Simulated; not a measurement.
LaAl₃As₂H₆O₁₄ — electric field gradients

The cell is a structure deposited in the COD whose atoms were relaxed with PBE, the cell held.

```yaml
crystal:
  lattice:
    - [3.51580, 2.02985, 5.50503]
    - [-3.51580, 2.02985, 5.50503]
    - [0.00000, -4.05970, 5.50503]
  atoms:
    - { symbol: La, position: [0.00000, 0.00000, 0.00000] }
    - { symbol: Al, position: [0.00000, 0.00000, 0.50000] }
    - { symbol: Al, position: [0.50000, 0.00000, 0.00000] }
    - { symbol: Al, position: [0.00000, 0.50000, 0.00000] }
    - { symbol: H, position: [0.31949, 0.71428, 0.31949] }
    - { symbol: H, position: [0.31949, 0.31949, 0.71428] }
    - { symbol: H, position: [0.71428, 0.31949, 0.31949] }
    - { symbol: H, position: [0.68051, 0.28572, 0.68051] }
    - { symbol: H, position: [0.28572, 0.68051, 0.68051] }
    - { symbol: H, position: [0.68051, 0.68051, 0.28572] }
    - { symbol: As, position: [0.31647, 0.31647, 0.31647] }
    - { symbol: As, position: [0.68353, 0.68353, 0.68353] }
    - { symbol: O, position: [0.58184, 0.58184, 0.58184] }
    - { symbol: O, position: [0.41816, 0.41816, 0.41816] }
    - { symbol: O, position: [0.14880, 0.54092, 0.14880] }
    - { symbol: O, position: [0.14880, 0.14880, 0.54092] }
    - { symbol: O, position: [0.54092, 0.14880, 0.14880] }
    - { symbol: O, position: [0.85120, 0.45908, 0.85120] }
    - { symbol: O, position: [0.45908, 0.85120, 0.85120] }
    - { symbol: O, position: [0.85120, 0.85120, 0.45908] }
    - { symbol: O, position: [0.26095, 0.88973, 0.26095] }
    - { symbol: O, position: [0.26095, 0.26095, 0.88973] }
    - { symbol: O, position: [0.88973, 0.26095, 0.26095] }
    - { symbol: O, position: [0.73905, 0.11027, 0.73905] }
    - { symbol: O, position: [0.11027, 0.73905, 0.73905] }
    - { symbol: O, position: [0.73905, 0.73905, 0.11027] }
```

Sites (sets of like atoms) are named by element and the number of their first atom in this list.

Computed with an electronic-structure code: DFT, PBE, plane waves and PAW, scalar-relativistic, 420 eV cutoff, Γ-centred 4×4×4 k-points, Fermi–Dirac smearing 0.02 eV.

V_zz is the principal component of the electric field gradient with the largest magnitude, η = (V_xx − V_yy)/V_zz and C_Q = eQV_zz/h. Directions are in the Cartesian axes of the cell vectors above, for the atom listed; none is given where the gradient is under 0.02 or η is above 0.95.

```csv
site,first atom,first shell,V_zz (10²¹ V/m²),η,"direction of V_zz (x, y, z)"
La,1,12 O at 2.62–2.72 Å,0.17,0.00,0.00 0.00 1.00
Al,2,6 O at 1.89–1.91 Å,0.95,0.10,0.00 0.60 0.80
H,5,1 O at 1.00 Å; also 1 O at 1.69 Å,2.77,0.06,0.82 -0.47 -0.32
As,11,4 O at 1.68–1.70 Å,-4.14,0.00,0.00 0.00 1.00
O13,13,1 As at 1.68 Å; also 3 H at 1.69 Å,13.01,0.00,0.00 0.00 1.00
O15,15,"1 As at 1.70 Å, 1 Al at 1.91 Å, angle 124°; also 1 La at 2.62 Å",12.73,0.47,0.79 -0.46 0.40
O21,21,"1 H at 1.00 Å, 2 Al at 1.89 Å; also 1 La at 2.72 Å",8.92,0.69,0.81 -0.47 -0.34
```

An axis of threefold or higher order runs through La, As and O13, so V_zz lies along it and η is zero. At H V_zz points along its bond to O (within 1°). At O15 V_zz points along the shorter of its two bonds, to As (within 3°). At O21 V_zz points along its shortest bond, to H (within 2°).

At this cell the PBE pressure is 5 GPa, so with PBE the cell would grow if it were relaxed. Without spin–orbit coupling (the program notes it for La) the gradients can shift by some per cent, and by up to a factor of two, as the program warns. The entry's hydrogen positions were far off; the other atoms hardly move on relaxation.

Timing: the run behind this (26 atoms in its input) took 1.8 min of wall time on one thread of Arm Neoverse V2. Command: `dft run input.yaml --threads 1 --pin off --max-ram 2560MiB --backend cpu --events-out ev --progress --plain --runs-dir out`. The host was shared, and the program was a development build.
